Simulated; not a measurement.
MgTe:
```
MgTe
1.0
    4.56105     0.00000     0.00000
   -2.28052     3.94998     0.00000
    0.00000     0.00000     7.41131
Mg Te
2 2
Direct
  0.66667   0.33333   0.00101
  0.33333   0.66667   0.50101
  0.66667   0.33333   0.62419
  0.33333   0.66667   0.12419
```

This is the PBEsol-relaxed structure.

**Question.** All from DFT-PBEsol with PAW potentials, unless another level is named. Predict the electronic dielectric constant ε∞ (DFPT).

**Answer.** 5.55 (xx = yy), 5.69 (zz).

**Question.** Predict the Born charges (a third of the trace).

**Answer.** Mg +1.92, Te -1.92 e.

Space group P6_3mc (wurtzite). The cell was relaxed with PBEsol under the symmetry of its start. Scalar-relativistic: spin–orbit coupling is off unless named, which matters more the heavier the elements.

Potentials: the later of the program's two PAW sets.
